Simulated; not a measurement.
Unnamed-code input:

Unnamed-code input:
```yaml
crystal:
  lattice:
    - [-2.7589975789, 2.7589975789, 3.91350427]
    - [2.7589975789, -2.7589975789, 3.91350427]
    - [2.7589975789, 2.7589975789, -3.91350427]
  atoms:
    - { symbol: Sr, position: [0.75, 0.25, 0.5] }
    - { symbol: Sr, position: [0.25, 0.75, 0.5] }
    - { symbol: Ti, position: [0.0, 0.0, 0.0] }
    - { symbol: Ti, position: [0.5, 0.5, 0.0] }
    - { symbol: O, position: [0.7667699163, 0.2667699163, 0.0335398326] }
    - { symbol: O, position: [0.2332300837, 0.7332300837, 0.9664601674] }
    - { symbol: O, position: [0.2667699163, 0.2332300837, 0.5] }
    - { symbol: O, position: [0.7332300837, 0.7667699163, 0.5] }
    - { symbol: O, position: [0.75, 0.75, 0.0] }
    - { symbol: O, position: [0.25, 0.25, 0.0] }
kpoints:
  mp_grid: { grid: [7, 7, 7] }
  band_path:
    path:
      - [[0.0, 0.0, 0.0], [0.0, 0.0, 0.5], [0.25, 0.25, 0.25], [0.0, 0.5, 0.0], [0.0, 0.0, 0.0], [0.5, 0.5, -0.5], [0.3742541845, 0.6257458155, -0.3742541845]]  # Γ-X-P-N-Γ-M-S
      - [[-0.3742541845, 0.3742541845, 0.3742541845], [0.0, 0.0, 0.0]]  # S_0-Γ
      - [[0.0, 0.0, 0.5], [-0.248508369, 0.248508369, 0.5]]  # X-R
      - [[0.5, 0.5, -0.248508369], [0.5, 0.5, -0.5]]  # G-M
      - [VBM, CBM]
    npoints: 12
hamiltonian:
  xc: r2scan
  pseudopotentials: { kind: paw }
scf:
  n_extra_bands: 20
  convergence: { dr2_threshold: 0.0000000001 }
  occupations: { method: fixed }
checkpoint: { write: static.run }
output:
  forces: true
  stress: true
  eigenvalues: true
  cutoff_correction: 700 eV
  dos:
    e_range: [-15.0, 12.0]
    de: 0.05
    nscf_kmesh: { grid: [11, 11, 11] }
    projected: { site_lists: { cell: [O, Sr, Ti] } }
```

Output (shortened):

```
Pseudopotentials: kind: paw
Pseudopotential: Sr, paw, valence charge 10
Pseudopotential: Ti, paw, valence charge 12
Pseudopotential: O, paw, valence charge 6
Functional definition: r2SCAN
Crystal: 10 atoms, lattice volume = 119.159 Å³
Basis set: ecut = 500 eV, 3007 PW (Γ), exchange–correlation on 180×180×180 points (64 copies of the dense FFT grid, shifted against one another)
Bands: 60, of which v1, the nominal top of the filled ones, is band 40 counted from 1 (39 counted from 0)
Symmetry: 16 space group operations
Space group: I4/mcm (ITA 140), of the structure as read, at distance tolerance 4.9e-5 Å
k-points: 40 of 343
PAW frozen core: Sr, regenerated for the run's functional
PAW frozen core: Ti, regenerated for the run's functional
PAW frozen core: O, regenerated for the run's functional
Initial wavefunctions: pseudopotential atomic-orbital guess
Eigensolver: davidson
Functional: x = r2scan, c = r2scan; τ floored in thin density (d = 2e-4 eV/Å³)
SCF iter   1: F=—  HF=-15549.241285 eV  |F-HF|=—  |Δ(HF+E_count)|=         —  Δρ=2.01e-2  dr2=5.86e-1  dr2_τ=5.02e-1  ethr=1.77e-3  ⟨swp⟩=4.4  Hψ=8840  notcnv=0  defer=638
all-band conjugate gradients solve this SCF's bands
preconditioner: auto → Resta (q_TF=auto, 2.553 Å⁻¹)
SCF iter   2: F=—  HF=-15549.457667 eV  |F-HF|=—  |Δ(HF+E_count)|=   2.16e-1  Δρ=9.75e-3  dr2=5.72e-2  dr2_τ=2.98e-2  ethr=7.33e-4  ⟨swp⟩=2.6  Hψ=4601  notcnv=0  defer=548
SCF iter   3: F=—  HF=-15549.450593 eV  |F-HF|=—  |Δ(HF+E_count)|=   7.07e-3  Δρ=3.50e-3  dr2=7.78e-3  dr2_τ=7.59e-4  ethr=7.14e-5  ⟨swp⟩=2.0  Hψ=3031  notcnv=0  defer=675
SCF iter   4: F=—  HF=-15549.450403 eV  |F-HF|=—  |Δ(HF+E_count)|=   1.90e-4  Δρ=1.25e-3  dr2=1.20e-3  dr2_τ=2.03e-4  ethr=9.72e-6  ⟨swp⟩=2.0  Hψ=2741  notcnv=0  defer=707
SCF iter   5: F=—  HF=-15549.450247 eV  |F-HF|=—  |Δ(HF+E_count)|=   1.56e-4  Δρ=2.60e-4  dr2=5.96e-5  dr2_τ=4.56e-6  ethr=1.50e-6  ⟨swp⟩=2.0  Hψ=2671  notcnv=0  defer=714
SCF iter   6: F=—  HF=-15549.450254 eV  |F-HF|=—  |Δ(HF+E_count)|=   6.51e-6  Δρ=6.70e-5  dr2=6.27e-6  dr2_τ=4.61e-7  ethr=7.45e-8  ⟨swp⟩=2.0  Hψ=3038  notcnv=0  defer=508
SCF iter   7: F=—  HF=-15549.450417 eV  |F-HF|=—  |Δ(HF+E_count)|=   1.63e-4  Δρ=1.40e-5  dr2=1.88e-7  dr2_τ=3.14e-8  ethr=7.84e-9  ⟨swp⟩=2.2  Hψ=3142  notcnv=0  defer=507
SCF iter   8: F=—  HF=-15549.450417 eV  |F-HF|=—  |Δ(HF+E_count)|=   7.95e-9  Δρ=8.81e-6  dr2=1.04e-7  dr2_τ=6.18e-9  ethr=2.35e-10  ⟨swp⟩=2.0  Hψ=3071  notcnv=0  defer=507
SCF iter  10: F=-15549.450417 eV  HF=-15549.450417 eV  |F-HF|=0.00e0  |Δ(HF+E_count)|=  4.91e-10  Δρ=1.39e-7  dr2=1.27e-11  dr2_τ=2.40e-12  ethr=1.00e-12  ⟨swp⟩=14.9  Hψ=15888  notcnv=0
SCF 1 converged in 10 iterations: F = -15549.450417 eV  dr2 = 1.27e-11
NSCF: frozen V_eff on 30 k-points
NSCF: frozen V_eff on 30 k-points
NSCF: frozen V_eff on 30 k-points
NSCF: frozen V_eff on 30 k-points
NSCF: frozen V_eff on 5 k-points
NSCF: frozen V_eff on 3 k-points
NSCF: frozen V_eff on 3 k-points
NSCF: frozen V_eff on 3 k-points
NSCF: frozen V_eff on 3 k-points
NSCF: frozen V_eff on 125 k-points
NSCF: frozen V_eff on 126 k-points
SCF converged after 10 iterations
Free energy (F): -15549.450417 eV
Harris-Foulkes:  -15549.450417 eV  (|F-HF|=0.00e0)
Internal energy: -15549.450417 eV  (E = F + TS)
E sigma→0 (E₀):  -15549.450417 eV
Estimated correction to a cutoff of 700 eV: -0.029170 eV
Fermi energy:    9.596557 eV
--- Per-component energies (eV) ---
  E_band       = -483.570485
  E_kinetic    = 2103.550075
  E_local      = -4756.411718  (includes V_loc(G=0)·N_el)
  E_nonlocal   = 688.901302
  E_hartree    = 1663.023766
  E_xc         = -963.270231
  E_vxc        = -1268.695322  (∫ρ·V_xc dr)
  E_paw        = -8498.637638  (= ΣΔE_a)
  E_vpaw       = -655.163173  (= ΣTr[D̂ρ^β])
  E_aug_tail   = 0.006841  (compensation charges beyond the density's cutoff)
  E_vtau       = 78.193967  (kinetic-family band-sum trace: ∫τ·v_τ [+ j·A + Jᵃ·Aᵃ] dr)
  E_ewald      = -5785.622181
  E_core_change = -0.990633  (= ΣΔE_core)
  E_smearing   =  0.000000  (= −TS)
  E_closure    =  0.000000  (closes the sum)
  Σ components = -15549.450417   (vs F -15549.450417, Δ=0.00e0)
  [band-id]    e_kinetic+e_local+e_nonlocal+2·e_hartree+e_vxc+e_vpaw+e_augmentation_tail+e_vtau = -483.570497   (vs E_band -483.570485, Δ=-1.20e-5)
--- Forces (eV/Å), atoms counted from 1 ---
  atom   1  Sr     0.00000000     0.00000000     0.00000000
  atom   2  Sr     0.00000000     0.00000000     0.00000000
  atom   3  Ti     0.00000000     0.00000000     0.00000000
  atom   4  Ti     0.00000000     0.00000000     0.00000000
  atom   5  O     -0.00041922    -0.00041922     0.00000000
  atom   6  O      0.00041922     0.00041922     0.00000000
  atom   7  O      0.00041922    -0.00041922     0.00000000
  atom   8  O     -0.00041922     0.00041922     0.00000000
  atom   9  O      0.00000000     0.00000000     0.00000000
  atom  10  O      0.00000000     0.00000000     0.00000000
  max |Σ_I F_I| component: 1.04e-17 eV/Å
--- Stress (GPa, compression-positive) ---
        0.001577       0.000000       0.000000
        0.000000       0.001577       0.000000
        0.000000       0.000000       0.002641
  P = ⅓ Tr σ = 0.0019 GPa (0.019 kbar)
  The stress holds the Pulay correction. Without it, at fixed plane waves, as pw.x and ABINIT print it: P = -0.0720 GPa
  The stress includes an estimate of the error left by incomplete SCF convergence (largest component  0.0000 GPa …
--- Band table (eV; the first three rows and the last of 40) ---
  k-point 0: bands = ["-49.0652", "-49.0611", "-24.3141", "-24.3141", "-24.3140", "-24.2448", "-24.2431", "-24.2431", "-24.0413", "-23.9790", "-8.7733", "-7.8715", "-7.8219", "-7.4610", "-7.4610", "-7.4519", "-5.6927", "-5.6927", "-5.6145", "-5.4224", "-5.4089", "-5.4089", "4.9451", "5.3506", "5.3619", "5.8779", "5.8907", "5.8907", "6.7578", "6.7679", "6.7679", "8.4102", "8.4324", "8.4324", "9.2633", "9.2649", "9.2649", "9.5291", "9.5966", "9.5966", "11.9071", "11.9071", "11.9166", "14.1195", "14.2648", "14.4545", "14.4545", "14.6039", "15.6689", "15.8679", "16.7552", "17.3591", "17.3674", "17.3674", "18.3903", "18.4255", "18.8015", "18.8015", "18.8162", "20.0532"]
  k-point 1: bands = ["-49.0650", "-49.0614", "-24.3149", "-24.3147", "-24.2998", "-24.2683", "-24.2442", "-24.2426", "-24.0260", "-23.9825", "-8.7686", "-7.8600", "-7.8136", "-7.6012", "-7.5362", "-7.5357", "-5.6263", "-5.5739", "-5.5028", "-5.4132", "-5.4011", "-5.3071", "5.0326", "5.3550", "5.6797", "5.7223", "5.9891", "6.0001", "6.4976", "6.7470", "6.7597", "8.1722", "8.1988", "8.2529", "8.6783", "9.1445", "9.1449", "9.3385", "9.3633", "9.5904", "11.9316", "12.3185", "12.3313", "14.1448", "14.2890", "14.3794", "14.4172", "14.8883", "16.0081", "16.2058", "17.2244", "17.3856", "17.7574", "17.7800", "18.0426", "18.4204", "18.7463", "18.9879", "19.0018", "19.6718"]
  k-point 2: bands = ["-49.0644", "-49.0620", "-24.3190", "-24.3163", "-24.3150", "-24.2674", "-24.2430", "-24.2413", "-23.9988", "-23.9903", "-8.8220", "-7.9001", "-7.8253", "-7.7534", "-7.6962", "-7.6311", "-5.4720", "-5.3925", "-5.3826", "-5.3352", "-5.2756", "-5.1007", "5.0457", "5.3451", "5.3464", "5.8369", "6.3119", "6.3245", "6.6464", "6.7321", "6.7930", "7.6941", "7.7211", "7.7601", "7.8970", "8.7800", "8.8052", "8.9814", "8.9824", "9.5642", "11.9893", "13.1066", "13.1177", "13.9315", "13.9906", "14.3272", "14.3349", "15.8448", "16.5626", "16.8421", "17.0128", "18.0081", "18.4236", "18.4811", "18.5055", "18.7495", "18.8306", "18.9753", "19.4638", "19.4819"]
  k-point 39: bands = ["-49.0637", "-49.0626", "-24.3539", "-24.3179", "-24.3141", "-24.2440", "-24.2439", "-24.2392", "-23.9955", "-23.9805", "-8.8749", "-8.2605", "-7.8161", "-7.7747", "-7.7397", "-7.5137", "-5.3973", "-5.3367", "-5.3212", "-5.1541", "-5.1315", "-4.9252", "5.0825", "5.1751", "5.2110", "5.4238", "6.6431", "6.6817", "6.7597", "6.7686", "6.8607", "7.0028", "7.7897", "7.9312", "7.9950", "8.0281", "8.0706", "8.6397", "8.7854", "9.4536", "12.2592", "13.6397", "13.6550", "13.8128", "13.8130", "14.0796", "14.6127", "15.2440", "16.6967", "17.6322", "17.8837", "18.2280", "18.3663", "18.5946", "18.6674", "19.6088", "19.7207", "19.8948", "19.9443", "19.9749"]
  band table: 60 of 60 bands, residual norms ≤ 1.0e-3 eV
```

Cost: roughly 2.7 core-minutes on shared cores.

The first step of the workflow began from a Materials Project structure, measured or hypothetical; the Crystallography Open Database files this formula in space group No. 140, but the cells were not matched. It is not the phase usual at ambient conditions (space group No. 221). The cell was relaxed with r²SCAN under the symmetry of its start; its stability against distortions is not shown here. The run is not spin-polarised. Scalar-relativistic: spin–orbit coupling is off unless named, which matters more the heavier the elements.

Potentials: the later of the program's two PAW sets.

The unnamed code is a plane-wave DFT program.
